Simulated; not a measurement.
Rb2S (anti-fluorite, Fm-3m) under volume change, DFT-r²SCAN with PAW potentials, scaled uniformly.

| V (Å³/atom) | E − E(relaxed) (meV/atom) | P (GPa) | gap on the k-mesh (eV) |
|---|---|---|---|
| 35.576 | 20.5 | 2.04 | 2.56 |
| 36.749 | … | … | … |
| 37.922 | 2.0 | 0.57 | 2.42 |
| 39.095 | 0.0 | 0.00 | 2.36 |
| 40.268 | 1.8 | -0.48 | 2.30 |
| 41.441 | … | … | … |
| 42.613 | 14.8 | -1.24 | 2.18 |

**Question.** Complete the blanks.

**Answer.** 
- 41.441, E − E(relaxed) (meV/atom): 6.9
- 41.441, P (GPa): -0.90
- 41.441, gap on the k-mesh (eV): 2.24
- 36.749, E − E(relaxed) (meV/atom): 8.6
- 36.749, P (GPa): 1.24
- 36.749, gap on the k-mesh (eV): 2.49

**Question.** What does a third-order Birch–Murnaghan fit give for V₀, B₀ and B′?

**Answer.** V₀ = 39.10 Å³/atom, B₀ = 17.5 GPa, B′ = 4.5.

**Question.** How does the gap respond to pressure near equilibrium?

**Answer.** dE_g/d ln V ≈ -2.1 eV, so dE_g/dP = −(dE_g/d ln V)/B₀ ≈ 120 meV/GPa (for the gap sampled on this mesh).

The first step of the workflow began from a Materials Project structure, measured or hypothetical; the Crystallography Open Database files this formula in space group No. 225, but the cells were not matched. Whether it is the stable phase at ambient conditions was not checked. The cell was relaxed with r²SCAN under the symmetry of its start; whether a distortion lowers the energy is not shown. Scalar-relativistic: spin–orbit coupling is off unless named, which matters more the heavier the elements.

Potentials: the later of the program's two PAW sets.
